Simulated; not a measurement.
# Ti$_{2}$CHO$_{2}$ as a free-standing sheet: computed properties

Ti2CHO2:
```
CELL_PARAMETERS angstrom
      3.03847     0.00000     0.00000
     -1.51924     2.63139     0.00000
      0.00000     0.00000    38.00000
ATOMIC_POSITIONS crystal
  O  0.33333 0.66667 0.42575
  Ti 0.66667 0.33333 0.45007
  C  0.00000 0.00000 0.48510
  Ti 0.33333 0.66667 0.51535
  O  0.66667 0.33333 0.54869
  H  0.66667 0.33333 0.57425
```
The layer is periodic in x and y and isolated along z.

Method: PBE (plane waves, PAW). Lattice and atoms are relaxed at this level; other levels are named.

### Structure

```yaml
In-plane lattice: a = 3.038 Å
distance_between_the_outermost_nuclei: 5.64 Å
```

### Electronic structure

```yaml
electronic_character: metallic
work_function: 2.02 from the upper, 6.04 eV from the lower vacuum level
step_of_the_vacuum_level_across_the_layer: 4.02 eV
```

### Phonons

```yaml
highest_zone_centre_frequency: 3598 cm⁻¹
Dynamical stability at Γ: no clearly imaginary mode
```

Space group P3m1 (Janus MXene-type). The layer was typed in or built on a layer type; whether it exists free-standing was not checked. The PBE relaxation kept the symmetry of its start. The workflow began spin-polarised and lost its moments. The compound may be a true metal, but semilocal functionals without U, or a wrong spin order, can also close a gap. As this level gives no gap, phonon frequencies hold no LO–TO term and depend on the k-mesh and smearing (Fermi–Dirac, 0.1 eV here).

Potentials: the later of the program's two PAW sets.
